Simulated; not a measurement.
Si:
```xyz
8
Lattice="-3.3015 3.3015 3.3015 3.3015 -3.3015 3.3015 3.3015 3.3015 -3.3015" Properties=species:S:1:pos:R:3 pbc="T T T"
Si     0.6745     0.6745     0.6745
Si    -0.6745     2.6270     0.6745
Si     0.6745    -0.6745     2.6270
Si     2.6270     0.6745    -0.6745
Si     2.6270     2.6270     2.6270
Si     0.6745     3.9760    -0.6745
Si    -0.6745     0.6745     3.9760
Si     3.9760    -0.6745     0.6745
```

Relaxed with PBEsol. Special points in fractions of this cell's reciprocal vectors: Γ (0.000, 0.000, 0.000); H (0.500, -0.500, 0.500); N (0.000, 0.000, 0.500); P (0.250, 0.250, 0.250).

### Question
List the band energies nearest the Fermi level at these points for the unnamed program at the PBEsol level (PAW).

### Answer
In eV from the Fermi level; about four levels below and three above (degenerate sets whole), none deeper than 8.9 eV; points with the same levels are listed once.

```csv
k,below,above
Γ,-4.19 -4.19 -4.19 -1.47 -1.47 -0.83,1.68 1.68 1.68
H,-2.65 -2.65 -2.65 -0.65,0.22 0.22 0.22
N,-2.16 -2.16 -1.33 -1.33,0.33 0.33 2.00 2.00
P,-3.16 -3.16 -3.16 -3.16,2.27 2.27 2.27 2.27
```

Space group Ia-3. The workflow started from an entry of the Crystallography Open Database (COD), which files this formula under 3 space groups. It is not the phase usual at ambient conditions (space group No. 227). The cell was relaxed with PBEsol under the symmetry of its start; its stability against distortions is not shown here.

Potentials: the earlier of the program's two PAW sets. The files were generated under PBE; for other functionals the program regenerates the frozen cores, and for LDA and PBEsol the local potential too.
